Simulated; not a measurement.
A decomposition energy, worked out: Be2P

These are results of DFT PBE, scalar-relativistic, plane waves, PAW, not measurements. Settings: cutoff 420 eV, Γ-centred meshes spaced at most about 0.3 Å⁻¹, and about 0.25 Å⁻¹ or finer for metals (2π included), Gaussian smearing. No spin polarisation.

The zero of energy is the elements' standard structures at the same level; no fitted shifts are applied. The references include black phosphorus.

All energies are static (0 K, no zero-point motion). In Be2P P-6m2 an odd number of electrons in the primitive cell allows no gap without spin; a larger cell or a magnetic state could open one. The reference form of P is held partly by dispersion forces, which this level lacks.

A trial structure of Be2P (reached from: ordered vacancies on the anion sites of nickel arsenide; relaxed: space group P-6m2 (No. 187), a = 3.402 Å, c = 4.221 Å) has a formation energy of 0.240 eV/atom. At its composition the lowest mixture among the elements and 2 reference phases computed alike (others may be missing) consists of these:

```
       phase             source  ΔE_f (eV/atom)
  Be (solid)            element           0.000
Be3P2 (Ia-3)  Materials Project          -0.251
```

Question: Write the balanced decomposition and find its energy per atom, per formula unit and per mole of formula units.

Answer: Balancing Be and P gives 2 Be2P → Be + Be3P2. The left side holds 6 atoms, and the products take 1/6 (Be) and 5/6 (Be3P2) of them. The mixture therefore lies at 1/6 × (0.000) + 5/6 × (-0.251) = -0.209 eV/atom. The reaction energy is -0.209 − (0.240) = -0.449 eV/atom. Times 3 atoms that is -1.347 eV per Be2P, and times 96.485 it is -130 kJ per mole of Be2P. Decomposition is downhill, so the trial structure is unstable against this mixture.
